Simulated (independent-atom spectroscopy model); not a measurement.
Simulated ion backscattering from a thin film (Rutherford cross sections with L'Ecuyer screening, mean atomic weights, no energy loss or resonances); ideal resolution, and atoms about as light as the ion give no peak. Conditions: 1.5 MeV ⁴He ions, scattering angle 120°.

Problem. Which composition gives this spectrum?

```tsv
energy (keV)	relative intensity
1067	28.6
1241	55.9
1370	100.0
```

In this model the signal per atom, relative to the largest, is 0.0953 for the peak at 1067, 0.279 for the peak at 1241, 1.00 for the peak at 1370.

A. Cs₂CuCl₄
B. CsCu₂Cl₃
C. Cs₂Cu₂Cl
D. CsCuCl₃

Solution. B. Assignments: 1067 Cl, 1241 Cu, 1370 Cs. Intensity over signal per atom gives Cl 28.6/0.0953 ≈ 300, Cu 55.9/0.279 ≈ 200, Cs 100.0/1.00 ≈ 100, in the ratio 3 : 2 : 1.
